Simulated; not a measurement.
The end point of a relaxation of PbS. Space group Cmcm (No. 63). All values below come from PBE (plane waves to 420 eV, PAW, scalar-relativistic).

```xyz
4
Lattice="2.0967 -6.1182 0.0000 2.0967 6.1182 0.0000 0.0000 0.0000 4.2969" Properties=species:S:1:pos:R:3 pbc="T T T"
S      2.0967    -1.7801     3.2227
S      2.0967     1.7801     1.0742
Pb     2.0967    -4.4885     3.2227
Pb     2.0967     4.4885     1.0742
```

For PbS, the volume per atom is 27.56 Å³, the shortest distances comes out as Pb–S 2.71 Å and the k-mesh is 8×8×8.

No spin polarisation in the result.

The run could not lose the symmetry of its start.

The first start was generated by placing the elements on the sites of a structure type. Materials Project lists a structure of PbS in the same space group, Cmcm (No. 63); the sites were not compared with it, nor with measured phases. Known forms of PbS include space group No. 225.
